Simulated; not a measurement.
Given:

FeCo:
```
CELL_PARAMETERS angstrom
      2.84500     0.00000     0.00000
      0.00000     2.84500     0.00000
      0.00000     0.00000     2.84500
ATOMIC_POSITIONS crystal
  Fe 0.00000 0.00000 0.00000
  Co 0.50000 0.50000 0.50000
```
The run is spin-polarised.

This is the PBE-relaxed structure.

### Question
All from DFT-PBE with PAW potentials, unless another level is named. Estimate the magnetic order.

### Answer
ferromagnetic.

Space group Pm-3m (CsCl type). Symmetry was held in the PBE relaxation. Magnetic state: ferromagnetic, chosen from 4 collinear starts compared on coarse meshes (ties went to the first, and starts can fall back to one state), not a proven ground state. Textbook magnetic order: ferromagnetic.

Potentials: the earlier of the program's two PAW sets.
